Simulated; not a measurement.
Polymorphs of HfC, each relaxed with DFT-PBEsol with PAW potentials:

A: zinc blende (F-43m), a = 4.996 Å, b = 4.996 Å, c = 4.996 Å, α = 90.00°, β = 90.00°, γ = 90.00°

B: P6_3mc, relaxed to almost flat Hf–C layers with Hf above C (five-fold coordination, not wurtzite's four-fold), a = 3.8179 Å, b = 3.8179 Å, c = 4.5948 Å, α = 90.00°, β = 90.00°, γ = 120.00°

C: rock salt (Fm-3m), a = 4.607 Å, b = 4.607 Å, c = 4.607 Å, α = 90.00°, β = 90.00°, γ = 90.00°

D: tungsten carbide type (P-6m2), a = 3.201 Å, b = 3.201 Å, c = 2.888 Å, α = 90.00°, β = 90.00°, γ = 120.00°

Problem. Rank these by energy per atom at 0 K (lowest first), as PBEsol gives it.

Solution. C (+0 meV/atom), B (+318 meV/atom), A (+730 meV/atom), D (+781 meV/atom)

Problem. Give each one's gap.

Solution. A 0.19 eV; B no gap; C no gap; D no gap.

Built on a structure type that need not be the filed one of that space group: B. Typed or built starts, not in the databases checked: A; D. Not the usual ambient phase: A; B; D. Unstable at this level: D. All cells were relaxed under the symmetry of their starts (and spin orders); stability against distortions was not tested throughout. Rows with no word on spin ran without spin polarisation. Spin–orbit coupling is left out wherever it is not named.

Energies hold the estimated change up to a 700 eV cutoff; steps of a few meV lie near the error of the meshes.

Potentials: the later of the program's two PAW sets.
